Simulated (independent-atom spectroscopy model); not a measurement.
## X-ray reflectivity of Zr / TiSi₂ / ZrO₂ / Ta / Si

Calculated: specular X-ray reflectivity by Parratt recursion with Névot-Croce roughness and Henke factors; no beam divergence or background; θ is the grazing angle of incidence, not 2θ. Photon energy 8047.8 eV; layers from the top.

```csv
layer,density (g/cm³),thickness (nm),roughness of its top (nm)
Zr,6.17,5.57,0.74
TiSi₂,3.61,12.6,0.75
ZrO₂,5.09,5.66,0.47
Ta,14.86,32.1,0.7
Si,2.33,substrate,0.69
```

| θ (°) | log₁₀ R |
| --- | --- |
| 0.07 | -0.01 |
| 0.09 | -0.01 |
| 0.11 | -0.02 |
| 0.13 | -0.02 |
| 0.15 | -0.03 |
| 0.17 | -0.03 |
| 0.19 | -0.04 |
| 0.21 | -0.05 |
| 0.23 | -0.06 |
| 0.25 | -0.07 |
| 0.27 | -0.10 |
| 0.29 | -0.17 |
| 0.31 | -0.55 |
| 0.33 | -0.62 |
| 0.35 | -0.18 |
| 0.37 | -0.17 |
| 0.39 | -0.23 |
| 0.41 | -0.43 |
| 0.43 | -0.68 |
| 0.45 | -0.44 |
| 0.47 | -0.36 |
| 0.49 | -0.51 |
| 0.51 | -0.79 |
| 0.53 | -1.32 |
| 0.55 | -3.49 |
| 0.57 | -2.62 |
| 0.59 | -1.43 |
| 0.61 | -1.28 |
| 0.63 | -1.62 |
| 0.65 | -1.61 |
| 0.67 | -1.52 |
| 0.69 | -1.91 |
| 0.71 | -2.84 |
| 0.73 | -3.36 |
| 0.75 | -3.01 |
| 0.77 | -2.06 |
| 0.79 | -1.85 |
| 0.81 | -2.08 |
| 0.83 | -2.80 |
| 0.85 | -2.78 |

The reflectivity stays below one half from 0.41° on. Away from its ends the grid shows 6 minima deeper than 0.02 in log₁₀ R, and log₁₀ R is -2.8 at 0.85°. Above the critical angle this step would barely resolve the fastest fringes.
